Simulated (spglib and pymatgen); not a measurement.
## GePd2: a form to analyse

```
CELL_PARAMETERS angstrom
      6.69314     0.00000     0.00000
     -3.34657     5.79643     0.00000
      0.00000     0.00000     3.49794
ATOMIC_POSITIONS crystal
  Ge 0.66667 0.33333 0.00000
  Ge 0.33333 0.66667 0.00000
  Ge 0.00000 0.00000 0.50000
  Pd 0.60637 0.00000 0.50000
  Pd 0.39363 0.39363 0.50000
  Pd 0.00000 0.60637 0.50000
  Pd 0.00000 0.26661 0.00000
  Pd 0.26661 0.00000 0.00000
  Pd 0.73339 0.73339 0.00000
```

### Question
Compute the reciprocal basis b1, b2, b3 (a_i·b_j = 2π δ_ij).

### Answer
rows in 1/Å:
```
0.9388  0.5420  0.0000
0.0000  1.0840  0.0000
0.0000  0.0000  1.7963
```

Zone volume 1.828 Å⁻³.

### Question
Reduce the Γ-centred 4×4×6 Monkhorst–Pack mesh by symmetry and time reversal: how many points are left?

### Answer
16 of 96.

The structure is the DFT-relaxed one (GGA, GGA+U or r2SCAN) of Materials Project entry mp-423. (spglib and pymatgen; tolerance 0.01 Å.)
